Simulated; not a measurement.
In2O3:
```xyz
10
Lattice="2.7564 1.5914 4.8447 -2.7564 1.5914 4.8447 0.0000 -3.1828 4.8447" Properties=species:S:1:pos:R:3 pbc="T T T"
In     0.0000     0.0000     2.0719
In     0.0000     0.0000    12.4622
In     0.0000     0.0000     5.1951
In     0.0000     0.0000     9.3389
O      0.8153    -1.7706     8.4782
O     -0.8153     1.7706     6.0559
O      1.1257     1.5914     8.4782
O     -1.1257    -1.5914     6.0559
O     -1.9410     0.1792     8.4782
O      1.9410    -0.1792     6.0559
```

Relaxed with PBEsol. Special points in fractions of this cell's reciprocal vectors: Γ (0.000, 0.000, 0.000); T (0.500, 0.500, 0.500); H2 (0.761, 0.239, 0.500); H0 (0.500, -0.239, 0.239); L (0.500, 0.000, 0.000); S0 (0.369, -0.369, 0.000); S2 (0.631, 0.000, 0.369); F (0.500, 0.000, 0.500).

Question: List the band energies nearest the valence-band maximum at these points for PBEsol in a plane-wave PAW code.

Answer: In eV from the valence-band maximum; about four levels below and three above (degenerate sets whole), none deeper than 8.9 eV; points with the same levels are listed once.

```csv
k,below,above
Γ,-0.27 -0.27 -0.05 -0.05,1.11 5.36 6.11
T,-0.20 -0.20 -0.20 -0.20,4.26 4.26 7.02 7.02
H2,-0.35 -0.35 -0.16 -0.16,5.44 5.44 5.75 5.75
L,-0.74 -0.74 -0.07 -0.07,4.82 4.82 5.73 5.73
S0,-0.47 -0.27 -0.21 -0.08,5.15 5.38 5.58
F,-0.56 -0.35 -0.09 -0.04,5.04 5.37 6.33
```

Space group R-3c (corundum). The first step of the workflow began from a Materials Project structure, measured or hypothetical; the Crystallography Open Database files this formula in space group No. 167, but the cells were not matched. It is not the phase usual at ambient conditions (space group No. 206). Symmetry was held in the PBEsol relaxation; its stability against distortions is not shown here. Spin–orbit coupling is left out wherever it is not named.

Potentials: the earlier of the program's two PAW sets. The files were generated under PBE; for other functionals the program regenerates the frozen cores, and for LDA and PBEsol the local potential too.
